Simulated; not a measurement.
CdS (zinc blende, space group No. 216) at seven volumes, DFT-LDA with PAW potentials, scaled uniformly. One row is withheld.

```tsv
V (Å³/atom)	P (GPa)	gap on the k-mesh (eV)
21.699	7.97	1.13
22.414	4.86	1.07
23.129	2.23	1.01
23.845	0.00	0.95
24.560	-1.88	0.89
25.275	?	?
25.991	-4.81	0.76
```

Problem. Fit the shown pressures and predict the withheld one.

Solution. P = (3/2)B₀(x^(7/2) − x^(5/2))[1 + (3/4)(B′ − 4)(x − 1)] with x = (V₀/V)^(2/3). Least squares on the six rows gives V₀ = 23.846 Å³/atom, B₀ = 68.0 GPa, B′ = 4.59. At V = 25.275, x = 0.9619 and P = -3.46 GPa. The run itself gave -3.47 GPa.

Problem. Do the same for the gap.

Solution. A parabola in y = ln(V/V₀) gives E_g = 0.95 + (-2.1)y + (-2)y² eV; at y = 0.0582 that is 0.82 eV. The run gave 0.82 eV.

Space group F-43m (zinc blende). The LDA relaxation kept the symmetry of its start; phonons on a q-mesh show no instability. Scalar-relativistic: spin–orbit coupling is off unless named, which matters more the heavier the elements.

Potentials: the later of the program's two PAW sets.
